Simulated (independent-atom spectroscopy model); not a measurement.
**X-ray reflectivity of HfO₂ / SnO₂ / SiO₂**

Calculated: specular X-ray reflectivity by Parratt recursion with Névot-Croce roughness and Henke factors; no beam divergence or background; θ is the grazing angle of incidence, not 2θ. Photon energy 10000 eV; layers from the top.

```
layer  density (g/cm³)  thickness (nm)  roughness of its top (nm)
 HfO₂             8.81            4.75                       0.62
 SnO₂              6.3            10.3                       0.32
 SiO₂              2.2       substrate                       0.89
```

(θ (°), log₁₀ R): (0.100, -0.04), (0.150, -0.06), (0.200, -0.11), (0.250, -0.20), (0.300, -0.50), (0.350, -1.38), (0.400, -1.32), (0.450, -1.37), (0.500, -1.81), (0.550, -2.39), (0.600, -2.32), (0.650, -2.34), (0.700, -2.70), (0.750, -3.42), (0.800, -3.49), (0.850, -3.28), (0.900, -3.47), (0.950, -3.91), (1.000, -3.92), (1.050, -3.70), (1.100, -3.71), (1.150, -3.93), (1.200, -4.18), (1.250, -4.27), (1.300, -4.31), (1.350, -4.48), (1.400, -4.83), (1.450, -5.29), (1.500, -5.56), (1.550, -5.70), (1.600, -5.94), (1.650, -5.97), (1.700, -5.74), (1.750, -5.60), (1.800, -5.60), (1.850, -5.66), (1.900, -5.74), (1.950, -5.84), (2.000, -5.96), (2.050, -6.14)

The reflectivity stays below one half from 0.3° on. Away from its ends the grid shows 5 minima deeper than 0.02 in log₁₀ R, and log₁₀ R is -6.1 at 2.05°.
